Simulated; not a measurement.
The relaxed structure here is a generated cell of P: the first start was made by placing the elements on the sites of a structure type. The end has the A7 structure, which phosphorus is known to take under pressure; here it is relaxed at zero pressure. Black phosphorus, the stable form at ambient pressure, has space group No. 64.

One stationary structure of P. Space group R-3m (No. 166), AFLOW prototype A_hR2_166_c (A7, as in As). All values below come from PBEsol (plane waves to 420 eV, PAW, scalar-relativistic).

```xyz
2
Lattice="1.7206 0.9934 2.9302 -1.7206 0.9934 2.9302 0.0000 -1.9868 2.9302" Properties=species:S:1:pos:R:3 pbc="T T T"
P      0.0000     0.0000     2.0546
P      0.0000     0.0000     6.7361
```

| Quantity | Result |
|---|---|
| Volume per atom | 15.03 Å³ |
| Band gap | no gap (metallic) |
| Density of states at the Fermi level | about 0.20 states/eV/atom (0.05 eV Fermi–Dirac broadening, 16×16×16 k-mesh) |
| Shortest distances | P–P 2.31 Å |
| k-mesh | 16×16×16 |

No spin polarisation in the result.

The run could not lose the symmetry of its start: the end is stationary, and may be a saddle point rather than a minimum.

It was reached from a disturbed copy of a I4/mmm (No. 139) cell, against which it lies -0.01 eV/atom.
